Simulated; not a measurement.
# LuPd: relaxation of cell and atoms

Level of theory: DFT, PBE, all-electron LAPW, scalar-relativistic.

Command: `dft run input.yaml --threads 1 --pin off --max-ram 2048MiB --backend cpu --events-out ev --progress --plain --runs-dir out` The run took 88 s on 1 thread of Arm Neoverse V1, with other jobs on the host.

```yaml
crystal:
  lattice:
    - [3.5037407147, 0.0, 0.0]
    - [0.0, 3.5037407147, 0.0]
    - [0.0, 0.0, 3.5037407147]
  atoms:
    - { symbol: Lu, position: [0.0, 0.0, 0.0] }
    - { symbol: Pd, position: [0.5, 0.5, 0.5] }
kpoints:
  mp_grid: { grid: [10, 10, 10] }
scf:
  occupations: { method: fermi_dirac, width: 0.05 }
hamiltonian:
  xc: pbe
  pseudopotentials: { kind: all_electron, lapw: { basis_error: 0.001 } }
output:
  forces: true
  stress: true
relax:
  f_tol: 0.005
  max_steps: 80
  cell: {}
```

Spin polarisation is left out, and whether a magnetic state lies lower isn't shown here.

Spin–orbit coupling is left out, though it moves levels of the heavy atoms by tenths of an eV or more.

The cell comes from COD entry 1538201, which wasn't checked; take it as a given geometry. The listed cell was then made from it by scaling, straining or moving an atom.

Each frame lists the cell vectors (Å), then Cartesian positions (Å); symmetry keeps all forces zero. Free energies count from the first step, -533551.5208 eV.

The walk took 5 evaluations in all; steps that aren't listed are left out.

Step 1: E = 0.0 meV, P = -4.20 GPa

```
cell 3.5037 0.0000 0.0000 0.0000 3.5037 0.0000 0.0000 0.0000 3.5037
Lu    0.0000    0.0000    0.0000
Pd    1.7519    1.7519    1.7519
```

Step 2: E = +1.1 meV, P = 5.09 GPa, step rejected

```
cell 3.3953 0.0000 0.0000 0.0000 3.3953 0.0000 0.0000 0.0000 3.3953
Lu    0.0000    0.0000    0.0000
Pd    1.6977    1.6977    1.6977
```

Step 3: E = -27.2 meV, P = -0.37 GPa

```
cell 3.4530 0.0000 0.0000 0.0000 3.4530 0.0000 0.0000 0.0000 3.4530
Lu    0.0000    0.0000    0.0000
Pd    1.7265    1.7265    1.7265
```

(1) How does the relaxation end?

Answers

(1) It converges, with a = 3.449 Å, b = 3.449 Å, c = 3.449 Å, α = 90.00°, β = 90.00°, γ = 90.00° (conventional cell, space group Pm-3m). The last solve (on a basis chosen afresh for the final cell, so its energy is not quite comparable) gives E = -27.3 meV, P = -0.01 GPa:
```
cell 3.4487 0.0000 0.0000 0.0000 3.4487 0.0000 0.0000 0.0000 3.4487
Lu    0.0000    0.0000    0.0000
Pd    1.7244    1.7244    1.7244
```
